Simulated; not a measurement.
The end point of a relaxation of Ti. Space group P6₃/mmc (No. 194), hcp (Mg type). Calculation: r2SCAN (plane waves to 500 eV, PAW, scalar-relativistic).

```cif
data_Ti2
_chemical_formula_sum 'Ti2'
_space_group_name_H-M_alt 'P 1'
_space_group_IT_number 1
_cell_length_a 2.93630
_cell_length_b 2.93630
_cell_length_c 4.63695
_cell_angle_alpha 90.000
_cell_angle_beta 90.000
_cell_angle_gamma 120.000
loop_
_space_group_symop_operation_xyz
  'x, y, z'
loop_
_atom_site_label
_atom_site_type_symbol
_atom_site_fract_x
_atom_site_fract_y
_atom_site_fract_z
_atom_site_occupancy
Ti1 Ti 0.33333 0.66667 0.25000 1
Ti2 Ti 0.66667 0.33333 0.75000 1
```

Volume per atom: 17.31 Å³
Density: 4.59 g/cm³
Band gap: zero (metallic)
Density of states at the Fermi level: about 0.85 states/eV/atom (0.05 eV Fermi–Dirac broadening, 18×18×10 k-mesh)
Shortest distances: Ti–Ti 2.87 Å
k-mesh: 18×18×10

No spin polarisation in the result.

The run could not lose the symmetry of its start.

It was reached from a disturbed copy of a Im-3m (No. 229) cell (bcc (W type)), against which it lies -0.14 eV/atom.
